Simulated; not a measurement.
Input:

BeS:
Space group Fm-3m (No. 225); a = b = c = 4.6293 Å, α = β = γ = 90.00°

| atom | site | symmetry | x | y | z |
|---|---|---|---|---|---|
| S | 4a | m-3m | 0.0000 | 0.0000 | 0.0000 |
| Be | 4b | m-3m | 0.5000 | 0.5000 | 0.5000 |
(The calculation used a cell of 2 atoms; values per cell refer to that cell.)

This is the PBE-relaxed structure.

Problem. All from DFT-PBE with PAW potentials, unless another level is named. Estimate the electronic dielectric constant ε∞ (DFPT).

Solution. 8.98.

Problem. What about the Bader charges?

Solution. S -1.63, Be +1.63 e.

Problem. What about the Born charges (a third of the trace)?

Solution. S -2.88, Be +2.88 e.

The cell is a constructed one: a structure type filled with these elements; neither database checked (COD, Materials Project) lists it. COD files the formula under space group No. 216, so this cell is another polymorph or a model. Whether it is the stable phase at ambient conditions was not checked. The PBE relaxation kept the symmetry of its start. At this level the phase is dynamically unstable (imaginary phonons).

Potentials: the later of the program's two PAW sets.
